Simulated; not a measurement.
PtS:
```yaml
crystal:
  lattice:
    - [3.53185, 0.00000, 0.00000]
    - [0.00000, 3.53185, 0.00000]
    - [0.00000, 0.00000, 6.11146]
  atoms:
    - { symbol: Pt, position: [0.50000, 0.00000, 0.50000] }
    - { symbol: Pt, position: [0.00000, 0.50000, 0.00000] }
    - { symbol: S, position: [0.00000, 0.00000, 0.75000] }
    - { symbol: S, position: [0.00000, 0.00000, 0.25000] }
```

Relaxed with PBE. Special points in fractions of this cell's reciprocal vectors: Γ (0.000, 0.000, 0.000); X (0.000, 0.500, 0.000); M (0.500, 0.500, 0.000); Z (0.000, 0.000, 0.500); R (0.000, 0.500, 0.500); A (0.500, 0.500, 0.500).

Problem. List the band energies nearest the valence-band maximum at these points for PBE (plane waves, PAW).

Solution. In eV from the valence-band maximum; about four levels below and three above (degenerate sets whole), none deeper than 8.9 eV; points with the same levels are listed once.

```json
[
 {"k": "Γ", "below": "-2.04 -2.04 -2.04 -1.73 -1.73 -1.31", "above": "3.40 3.40 3.54"},
 {"k": "X", "below": "-1.98 -0.86 -0.40 -0.33", "above": "1.55 2.65 2.76"},
 {"k": "M", "below": "-2.23 -2.23 -1.76 0.00 0.00", "above": "0.42 1.47 4.13"},
 {"k": "Z", "below": "-1.89 -1.89 -0.32 -0.32", "above": "1.53 1.53 5.58 5.58"},
 {"k": "R", "below": "-2.01 -1.76 -1.68 -0.49", "above": "2.03 3.43 3.96"},
 {"k": "A", "below": "-1.01 -1.01 -0.20 -0.20", "above": "1.64 1.64 3.47 3.47"}
]
```

Space group P4_2/mmc. The workflow started from a Materials Project entry (that database holds measured and hypothetical structures alike); the Crystallography Open Database files this formula in space group No. 131, but the cells were not matched. Its standing as an ambient phase is unchecked. The cell was relaxed with PBE under the symmetry of its start; its stability against distortions is not shown here. No spin polarisation was allowed. Scalar-relativistic: spin–orbit coupling is off unless named, which matters more the heavier the elements.

Potentials: the later of the program's two PAW sets.
